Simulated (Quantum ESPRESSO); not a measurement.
Field gradients of Ba$_{2}$H$_{3}$I from a PBE PAW density (pw.x of a modified build of Quantum ESPRESSO, JTH datasets) with the all-electron reconstruction of Petrilli and co-workers. The input of pw.x:

```
&CONTROL
  calculation = 'scf'
  prefix = 'x'
  pseudo_dir = './pseudo'
  outdir = './out'
  tprnfor = .true.
/
&SYSTEM
  ibrav = 0
  nat = 6
  ntyp = 3
  ecutwfc = 60
  ecutrho = 240
  occupations = 'fixed'
  nbnd = 19
/
&ELECTRONS
  conv_thr = 1e-11
/
ATOMIC_SPECIES
Ba 137.327 Ba.GGA_PBE-JTH.UPF
H 1.008 H.GGA_PBE-JTH.UPF
I 126.904 I.GGA_PBE-JTH.UPF
CELL_PARAMETERS angstrom
    4.536400155136     0.000000000000     0.000000000000
   -2.268200077568     3.928637776080     0.000000000000
    0.000000000000     0.000000000000     8.119550000000
ATOMIC_POSITIONS crystal
Ba     0.666667000000     0.333333000000     0.684720000000
Ba     0.333333666667     0.666666333333     0.315280000000
H      0.666667000000     0.333333000000     0.361026381388
H      0.333333666667     0.666666333333     0.638973618612
H      0.000000333333    -0.000000333333     0.500000000000
I      0.000000333333    -0.000000333333     0.000000000000
K_POINTS automatic
6 6 3 0 0 0
```
The cell was made here from a computed Materials Project entry: H3 and its equivalents moved by 0.04 Å along (0.00, 0.00, 1.00), space group kept. The parent is Ba2H3I in P-3m1; whether this form has been observed was not checked. Stability against distortions was not tested.

Vzz is the sum of three terms, each taken along its main axis: the smooth valence density, the ions (nucleus and frozen core) with the augmentation charges of all other spheres, and the all-electron minus smooth density in the atom's own sphere. The split hangs on the datasets.  Cores are frozen. Ba, I had no test against all-electron runs. Spin–orbit coupling is left out, a limit on Ba, I.

```
site             smooth valence density  ions and other spheres  own sphere  Vzz (a.u.)
---------------  ----------------------  ----------------------  ----------  ----------
Ba (atoms 1, 2)                   0.013                  -0.006         ___         ___
I (atom 6)                       -0.072                   0.079         ___         ___
```

Q: Fill in the missing entries.

A: 
- Ba (atoms 1, 2), own sphere: 0.507
- Ba (atoms 1, 2), Vzz (a.u.): 0.514
- I (atom 6), own sphere: 0.696
- I (atom 6), Vzz (a.u.): 0.703
